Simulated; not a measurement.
Values for one crystal, relaxed and computed with DFT-PBEsol with PAW potentials; other levels are named.

* **Volume per atom**: 10.91 Å³
* **Electronic character**: metallic (no gap)
* **Pressure derivative B′**: 4.4
* **Bulk modulus (Birch–Murnaghan fit)**: 220 GPa
* **Density of states at the Fermi level**: 0.87 states/eV per atom (mean over ±0.08 eV)
* **Formation energy from the elements (no fitted shifts)**: 0.014 eV/atom

Question: Which of these materials gives this?
(A) FeCo, Cmmm (Fe on 2c, Co on 2a)
(B) CoW, rock salt
(C) AlCo, rock salt
(D) CoPtW, P3m1 (Co on 1a, Pt on 1b, W on 1c)

Answer: A, FeCo, Cmmm (Fe on 2c, Co on 2a)

The first step of the workflow began from a Materials Project structure, measured or hypothetical; the Crystallography Open Database copy checked does not list it. With Fe and Co taken as one species the cell has the higher symmetry Im-3m, so it may be an ordered model of a mixed-site phase. It is not the phase usual at ambient conditions (space group No. 221). The PBEsol relaxation kept the symmetry of its start; its stability against distortions is not shown here. Magnetic state: ferromagnetic, chosen from 5 collinear starts compared on coarse meshes (ties went to the first, and starts can fall back to one state), not a proven ground state. The references are the lowest solids computed at this level, not always the standard phases.

Potentials: the earlier of the program's two PAW sets. The files were generated under PBE; for other functionals the program regenerates the frozen cores, and for LDA and PBEsol the local potential too.
